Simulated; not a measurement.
Input file for the program:

Input:
```yaml
crystal:
  lattice:
    - [2.7979667758, 0.0, 0.0]
    - [0.0, 2.7979667758, 0.0]
    - [0.0, 0.0, 4.0296951261]
  atoms:
    - { symbol: Al, position: [0.5, 0.5, 0.5] }
    - { symbol: Ti, position: [0.0, 0.0, 0.0] }
kpoints:
  mp_grid: { grid: [15, 15, 10] }
basis: { xc_grid: 2 }
hamiltonian:
  xc: pbesol
  pseudopotentials: { kind: paw }
scf:
  occupations: { method: gaussian, width: 0.1 }
relax:
  f_tol: 0.002
  max_steps: 60
  cell: { stress_tol: 0.015 }
output: { eigenvalues: true }
```

Output (shortened):

```
Pseudopotential: Al, paw, valence charge 3
Pseudopotential: Ti, paw, valence charge 12
Functional definition: PBEsol
Crystal: 2 atoms, lattice volume = 31.547 Å³
Basis set: ecut = 420 eV, 617 PW (Γ), exchange–correlation on 40×40×54 points (8 copies of the dense FFT grid, shifted against one another)
Bands: 12, of which v1, the nominal top of the filled ones, is band 8 counted from 1 (7 counted from 0)
Symmetry: 16 space group operations
Space group: P4/mmm (ITA 123), of the structure as read, at distance tolerance 3.2e-5 Å
k-points: 216 of 2250
SCF iter   1: F=—  HF=-2999.272817 eV  |F-HF|=—  |Δ(HF+E_count)|=         —  Δρ=4.48e-3  dr2=4.98e-3  ethr=1.77e-3  ⟨swp⟩=4.9  Hψ=13090  notcnv=0
preconditioner: auto → none
SCF iter   2: F=—  HF=-2999.271511 eV  |F-HF|=—  |Δ(HF+E_count)|=   1.31e-3  Δρ=2.22e-3  dr2=2.05e-3  ethr=3.32e-5  ⟨swp⟩=1.3  Hψ=4580  notcnv=0
SCF iter   3: F=—  HF=-2999.271034 eV  |F-HF|=—  |Δ(HF+E_count)|=   4.78e-4  Δρ=3.81e-4  dr2=4.78e-5  ethr=1.36e-5  ⟨swp⟩=2.1  Hψ=3364  notcnv=0
SCF iter   4: F=—  HF=-2999.271054 eV  |F-HF|=—  |Δ(HF+E_count)|=   2.06e-5  Δρ=1.18e-4  dr2=3.90e-6  ethr=3.19e-7  ⟨swp⟩=2.0  Hψ=3345  notcnv=0
SCF iter   5: F=—  HF=-2999.271054 eV  |F-HF|=—  |Δ(HF+E_count)|=   2.58e-7  Δρ=3.10e-5  dr2=2.30e-7  ethr=2.60e-8  ⟨swp⟩=1.2  Hψ=2630  notcnv=0
SCF iter   6: F=-2999.271054 eV  HF=-2999.271054 eV  |F-HF|=1.25e-10  |Δ(HF+E_count)|=   1.75e-9  Δρ=4.06e-6  dr2=2.64e-9  ethr=6.67e-10  ⟨swp⟩=4.4  Hψ=7595  notcnv=0
SCF 1 converged in 6 iterations: F = -2999.271054 eV  dr2 = 2.64e-9
relax step   1: F+E_penalty+E_count = -2999.27105392 eV  Δ(F+E_penalty+E_count) = +0.000e0 eV  max|allowed force component| = 0.0 eV/Å  Δτ_max = 0.0000 Å  P = +0.009 GPa  Ω = 31.547 Å³  (6 SCF iters, dr2 threshold 1.00e-7 eV, accepted)
Crystal: 2 atoms, lattice volume = 31.552 Å³
iter 1 solved again at ethr=1.38e-8 eV; its pass at ethr=3.10e-3 eV (dr2=2.07e-6 eV) is discarded
SCF iter   1: F=—  HF=-2999.271082 eV  |F-HF|=—  |Δ(HF+E_count)|=         —  Δρ=1.16e-4  dr2=3.39e-6  ethr=1.38e-8  ⟨swp⟩=2.1  Hψ=16067  notcnv=0
preconditioner: auto → none
SCF iter   2: F=—  HF=-2999.271120 eV  |F-HF|=—  |Δ(HF+E_count)|=   3.78e-5  Δρ=4.73e-5  dr2=3.14e-7  ethr=1.38e-8  ⟨swp⟩=2.0  Hψ=3341  notcnv=0
iter 3 did not close the SCF: its close was put off for the readings that it lacked (scf_convergence_deferred on its scf_iter line)
SCF iter   3: F=-2999.271120 eV  HF=-2999.271120 eV  |F-HF|=3.68e-9  |Δ(HF+E_count)|=   2.23e-8  Δρ=1.66e-5  dr2=3.60e-8  ethr=2.09e-9  ⟨swp⟩=1.0  Hψ=2592  notcnv=0
iter 4 did not close the SCF: its close was put off for the readings that it lacked (scf_convergence_deferred on its scf_iter line)
SCF iter   4: F=-2999.271120 eV  HF=-2999.271120 eV  |F-HF|=1.08e-10  |Δ(HF+E_count)|=   5.38e-9  Δρ=9.52e-7  dr2=1.81e-10  ethr=2.40e-10  ⟨swp⟩=1.2  Hψ=2723  notcnv=0
iter 5 did not close the SCF: its close was put off for the readings that it lacked (scf_convergence_deferred on its scf_iter line)
SCF iter   5: F=-2999.271120 eV  HF=-2999.271120 eV  |F-HF|=2.27e-12  |Δ(HF+E_count)|=  4.00e-11  Δρ=1.86e-7  dr2=6.63e-12  ethr=1.21e-12  ⟨swp⟩=2.2  Hψ=4027  notcnv=0
SCF iter   6: F=-2999.271120 eV  HF=-2999.271120 eV  |F-HF|=4.55e-13  |Δ(HF+E_count)|=  9.09e-13  Δρ=3.94e-8  dr2=2.51e-13  ethr=1.00e-12  ⟨swp⟩=1.0  Hψ=6048  notcnv=0
SCF 2 converged in 6 iterations: F = -2999.271120 eV  dr2 = 2.51e-13
relax step   2: F+E_penalty+E_count = -2999.27112004 eV  Δ(F+E_penalty+E_count) = -6.611e-5 eV  max|allowed force component| = 0.0 eV/Å  Δτ_max = 0.0000 Å  P = -0.010 GPa  Ω = 31.552 Å³  energy of the carried Pulay correction = -9.601e-7 eV  (6 SCF iters, dr2 …
Crystal: 2 atoms, lattice volume = 31.546 Å³
iter 1 solved again at ethr=1.84e-9 eV; its pass at ethr=3.10e-3 eV (dr2=2.77e-7 eV) is discarded
SCF iter   1: F=—  HF=-2999.271086 eV  |F-HF|=—  |Δ(HF+E_count)|=         —  Δρ=3.71e-5  dr2=4.31e-7  ethr=1.84e-9  ⟨swp⟩=2.1  Hψ=16029  notcnv=0
preconditioner: auto → none
SCF iter   2: F=—  HF=-2999.271125 eV  |F-HF|=—  |Δ(HF+E_count)|=   3.93e-5  Δρ=1.44e-5  dr2=2.79e-8  ethr=1.84e-9  ⟨swp⟩=2.1  Hψ=3457  notcnv=0
SCF iter   3: F=—  HF=-2999.271125 eV  |F-HF|=—  |Δ(HF+E_count)|=   3.37e-9  Δρ=5.37e-6  dr2=3.66e-9  ethr=1.86e-10  ⟨swp⟩=1.0  Hψ=2592  notcnv=0
iter 4 did not close the SCF: its close was put off for the readings that it lacked (scf_convergence_deferred on its scf_iter line)
SCF iter   4: F=-2999.271125 eV  HF=-2999.271125 eV  |F-HF|=1.09e-11  |Δ(HF+E_count)|=  9.55e-10  Δρ=3.25e-7  dr2=2.14e-11  ethr=2.44e-11  ⟨swp⟩=1.4  Hψ=2816  notcnv=0
iter 5 did not close the SCF: its close was put off for the readings that it lacked (scf_convergence_deferred on its scf_iter line)
SCF iter   5: F=-2999.271125 eV  HF=-2999.271125 eV  |F-HF|=0.00e0  |Δ(HF+E_count)|=  9.09e-13  Δρ=5.48e-8  dr2=3.59e-13  ethr=1.00e-12  ⟨swp⟩=1.2  Hψ=2663  notcnv=0
SCF iter   6: F=-2999.271125 eV  HF=-2999.271125 eV  |F-HF|=0.00e0  |Δ(HF+E_count)|=  9.09e-13  Δρ=9.72e-9  dr2=1.69e-14  ethr=1.00e-12  ⟨swp⟩=1.1  Hψ=6061  notcnv=0
SCF 3 converged in 6 iterations: F = -2999.271125 eV  dr2 = 1.69e-14
relax step   3: F+E_penalty+E_count = -2999.27112528 eV  Δ(F+E_penalty+E_count) = -5.245e-6 eV  max|allowed force component| = 0.0 eV/Å  Δτ_max = 0.0000 Å  P = +0.013 GPa  Ω = 31.546 Å³  energy of the carried Pulay correction = +5.079e-7 eV  (6 SCF iters, dr2 …
Crystal: 2 atoms, lattice volume = 31.546 Å³
iter 1 solved again at ethr=3.26e-9 eV; its pass at ethr=3.10e-3 eV (dr2=4.89e-7 eV) is discarded
SCF iter   1: F=—  HF=-2999.271087 eV  |F-HF|=—  |Δ(HF+E_count)|=         —  Δρ=2.77e-6  dr2=9.91e-10  ethr=3.26e-9  ⟨swp⟩=3.1  Hψ=20714  notcnv=0
preconditioner: auto → none
SCF iter   2: F=—  HF=-2999.271126 eV  |F-HF|=—  |Δ(HF+E_count)|=   3.94e-5  Δρ=1.50e-6  dr2=5.82e-10  ethr=6.60e-12  ⟨swp⟩=2.4  Hψ=4406  notcnv=0
SCF iter   3: F=—  HF=-2999.271126 eV  |F-HF|=—  |Δ(HF+E_count)|=  7.14e-11  Δρ=1.06e-6  dr2=1.54e-10  ethr=3.88e-12  ⟨swp⟩=1.0  Hψ=2592  notcnv=0
SCF iter   4: F=—  HF=-2999.271126 eV  |F-HF|=—  |Δ(HF+E_count)|=  3.82e-11  Δρ=1.68e-7  dr2=2.35e-12  ethr=1.02e-12  ⟨swp⟩=2.0  Hψ=3143  notcnv=0
SCF iter   5: F=—  HF=-2999.271126 eV  |F-HF|=—  |Δ(HF+E_count)|=  3.64e-12  Δρ=9.21e-8  dr2=3.43e-12  ethr=1.00e-12  ⟨swp⟩=1.0  Hψ=2592  notcnv=0
iter 6 did not close the SCF: its close was put off for the readings that it lacked (scf_convergence_deferred on its scf_iter line)
SCF iter   6: F=-2999.271126 eV  HF=-2999.271126 eV  |F-HF|=9.09e-13  |Δ(HF+E_count)|=  9.09e-13  Δρ=4.54e-8  dr2=6.91e-13  ethr=1.00e-12  ⟨swp⟩=1.0  Hψ=2592  notcnv=0
iter 7 did not close the SCF: its close was put off for the readings that it lacked (scf_convergence_deferred on its scf_iter line)
SCF iter   7: F=-2999.271126 eV  HF=-2999.271126 eV  |F-HF|=4.55e-13  |Δ(HF+E_count)|=  9.09e-13  Δρ=2.28e-8  dr2=1.68e-13  ethr=1.00e-12  ⟨swp⟩=1.0  Hψ=2592  notcnv=0
iter 8 did not close the SCF: its close was put off for the readings that it lacked (scf_convergence_deferred on its scf_iter line)
SCF iter   8: F=-2999.271126 eV  HF=-2999.271126 eV  |F-HF|=0.00e0  |Δ(HF+E_count)|=  4.55e-13  Δρ=5.57e-9  dr2=9.27e-15  ethr=1.00e-12  ⟨swp⟩=1.0  Hψ=2592  notcnv=0
iter 9 did not close the SCF: its close was put off for the readings that it lacked (scf_convergence_deferred on its scf_iter line)
SCF iter   9: F=-2999.271126 eV  HF=-2999.271126 eV  |F-HF|=0.00e0  |Δ(HF+E_count)|=  4.55e-13  Δρ=2.89e-9  dr2=2.66e-15  ethr=1.00e-12  ⟨swp⟩=1.0  Hψ=2592  notcnv=0
SCF iter  10: F=-2999.271126 eV  HF=-2999.271126 eV  |F-HF|=4.55e-13  |Δ(HF+E_count)|=  4.55e-13  Δρ=4.99e-11  dr2=1.51e-18  ethr=1.00e-12  ⟨swp⟩=2.0  Hψ=6588  notcnv=0
SCF 4 converged in 10 iterations: F = -2999.271126 eV  dr2 = 1.51e-18
relax step   4: F+E_penalty+E_count = -2999.27112611 eV  Δ(F+E_penalty+E_count) = -8.334e-7 eV  max|allowed force component| = 0.000e0 eV/Å  Δτ_max = 0.0000 Å  P = +0.013 GPa  Ω = 31.546 Å³  stress off target by 1.41e-2 GPa  SCF on the basis re-selected at …
basis re-selected at this cell: Δ(F+E_penalty+E_count) = -8.334e-7 eV, ΔP =  0.000 GPa vs the last step
the relaxation is at rest under the 16 symmetry operations that the run kept from its start: a minimum is not shown …
SCF converged after 10 iterations
Stability not checked: this state was not tested for a lower state beside it, because too few of the mixer's solves of this state at the end of the SCF gave a …
Free energy (F): -2999.271126 eV
Harris-Foulkes:  -2999.271126 eV  (|F-HF|=4.55e-13)
Internal energy: -2999.262118 eV  (E = F + TS)
E sigma→0 (E₀):  -2999.266622 eV
Entropy (-TS):   -0.009008 eV (-4.504 meV/atom)
Fermi energy:    11.249457 eV
--- Per-component energies (eV) ---
  E_band       = -159.168592
  E_kinetic    = 297.405442
  E_local      = -1064.834957  (includes V_loc(G=0)·N_el)
  E_nonlocal   = 20.568944
  E_hartree    = 457.250156
  E_xc         = -136.996295
  E_vxc        = -151.825592  (∫ρ·V_xc dr)
  E_paw        = -1477.929508  (= ΣΔE_a)
  E_vpaw       = -174.982857  (= ΣTr[D̂ρ^β])
  E_aug_tail   = 0.000116  (compensation charges beyond the density's cutoff)
  E_ewald      = -1094.884539
  E_core_change = 0.158523  (= ΣΔE_core)
  E_smearing   = -0.009008  (= −TS)
  E_closure    = 0.000000  (closes the sum)
  Σ components = -2999.271126   (vs F -2999.271126, Δ=0.00e0)
  [band-id]    e_kinetic+e_local+e_nonlocal+2·e_hartree+e_vxc+e_vpaw+e_augmentation_tail = -159.168592   (vs E_band -159.168592, Δ=3.86e-8)
--- Forces (eV/Å), atoms counted from 1 ---
  atom   1  Al     0.00000000     0.00000000     0.00000000
  atom   2  Ti     0.00000000     0.00000000     0.00000000
  max |Σ_I F_I| component: 0.00e0 eV/Å
--- Stress (GPa, compression-positive) ---
        0.012565       0.000000       0.000000
        0.000000       0.012565       0.000000
        0.000000       0.000000       0.014071
  P = ⅓ Tr σ = 0.0131 GPa (0.131 kbar)
--- Band table (eV; the first three rows and the last of 216) ---
  k-point 0: bands = ["-45.0524", "-21.5614", "-21.0957", "-21.0957", "2.0979", "9.3072", "10.3735", "10.9030", "13.4931", "13.4931", "14.6653", "17.6119"]
  k-point 1: bands = ["-45.0524", "-21.5633", "-21.0957", "-21.0957", "2.1920", "8.9030", "10.3893", "11.0987", "13.4548", "13.4548", "14.6666", "17.9101"]
  k-point 2: bands = ["-45.0522", "-21.5683", "-21.0955", "-21.0955", "2.4655", "8.0537", "10.4316", "11.4093", "13.3586", "13.3586", "14.6702", "18.6814"]
  k-point 215: bands = ["-44.9218", "-21.5456", "-21.5450", "-21.4486", "8.6574", "8.7820", "8.9676", "13.3545", "13.4265", "13.8695", "15.0304", "15.3277"]
--- Relaxed structure (3 steps of the walk, 3 accepted, 1 SCFs on fresh bases) ---
  F+E_penalty+E_count = -2999.27112611 eV   max|allowed force component| = 0.000e0 eV/Å   (the final SCF, on the basis selected at the relaxed cell)
  cell:  # Å, volume = 31.5462 Å³
    - [2.7946666313824684, 0.0, 0.0]
    - [0.0, 2.7946666313824684, 0.0]
    - [0.0, 0.0, 4.039119855083548]
  atoms:
    - { symbol: Al, position: [0.5, 0.5, 0.5] }
    - { symbol: Ti, position: [0.0, 0.0, 0.0] }
```

Cost: about 21 core-seconds (a rough figure) on shared cores.

The cell was relaxed with PBEsol under the symmetry of its start. The run is not spin-polarised.

Potentials: the later of the program's two PAW sets.

The program is a plane-wave DFT code.
